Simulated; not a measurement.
The cell whose phonons are given is a generated cell of W: the first start was made by placing the elements on the sites of a structure type, and the end was not matched to a known phase here, so it may be hypothetical. Known forms of W include space group No. 229.

Phonons of a relaxed structure of W by density-functional perturbation theory (low response-accuracy setting, no LO–TO term) at the zone centre. Method: r2SCAN (plane waves to 500 eV, PAW, scalar-relativistic). Γ-centred k-mesh 16×16×16, Fermi–Dirac smearing 0.05 eV. The values are rounded to 5 cm⁻¹; in metals and narrow-gap cells they move by 10 % and more with mesh and smearing.

```yaml
crystal:
  lattice:
    - [0.00000, 2.20122, 4.95835]
    - [1.53311, 0.00000, 4.95835]
    - [1.53311, 2.20122, 0.00000]
  atoms:
    - { symbol: W, position: [0.13281, 0.13281, 0.86719] }
    - { symbol: W, position: [0.86719, 0.86719, 0.13281] }
```

Space group Fmmm (No. 69).

Task: Are there soft modes? Where, and how strong?

Result: It is dynamically unstable: imaginary modes at Γ (100i cm⁻¹).

Task: Give the phonon wavenumbers.

Result: 
```
q  wavenumbers (cm⁻¹; i marks imaginary)
-  -------------------------------------
Γ                 100i, 20i, 0 (×3), 205
```

No spin polarisation in the result.
